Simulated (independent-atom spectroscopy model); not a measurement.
## Angle-resolved photoemission from 0.63 nm AlAs on Si

Model calculation of the angle-resolved photoelectron peak ratio of a uniform film on a substrate, with effective attenuation lengths from TPP-2M inelastic mean free paths (nominal band gaps) corrected for elastic scattering by the single-scattering albedo, Dirac-Hartree-Slater cross sections, magic-angle geometry in the dipole approximation. Angles are from the surface normal. Film AlAs (3.33 g/cm³) on Si (2.33 g/cm³), photon energy 1253.6 eV, peaks As 3p3/2 (film) and Si 2s (substrate).

Attenuation lengths: 2.29 nm for the film peak in the film, 2.27 nm for the substrate peak in the film and 2.33 nm in the substrate.

The ratio is R = R∞·[1 − exp(−d/(L_f cos θ))]/exp(−d/(L_s cos θ)), with L_f and L_s the first two lengths and R∞ = 1.081 the ratio of the bulk signals, which holds the third.

| emission angle (°) | film/substrate ratio |
| --- | --- |
| 0 | 0.344 |
| 10 | 0.350 |
| 20 | 0.369 |
| 30 | 0.406 |
| 40 | 0.470 |
| 45 | 0.517 |
| 50 | 0.581 |
| 55 | 0.670 |
